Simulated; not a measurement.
Task: Monolayer Nb2F2N (M2XT2 MXene (fcc sites)-type, P-3m1 in the vacuum cell, 5 atoms) is relaxed with the unnamed program at the PBE level (PAW). What in-plane lattice and thickness result?

Result: a = 2.915 Å; 5.78 Å between the outermost nuclei.

Electronic character: metallic. Work function: 5.03 eV. Gap with spin–orbit coupling: none. Highest zone-centre frequency: 577 cm⁻¹. Dynamical stability at Γ: no clearly imaginary mode.

The layer was typed in or built on a layer type; whether it exists free-standing was not checked. Symmetry was held in the PBE relaxation. The workflow began spin-polarised and lost its moments. As this level gives no gap, phonon frequencies hold no LO–TO term and depend on the k-mesh and smearing (Fermi–Dirac, 0.1 eV here). Spin–orbit coupling is left out wherever it is not named.

Potentials: the later of the program's two PAW sets.
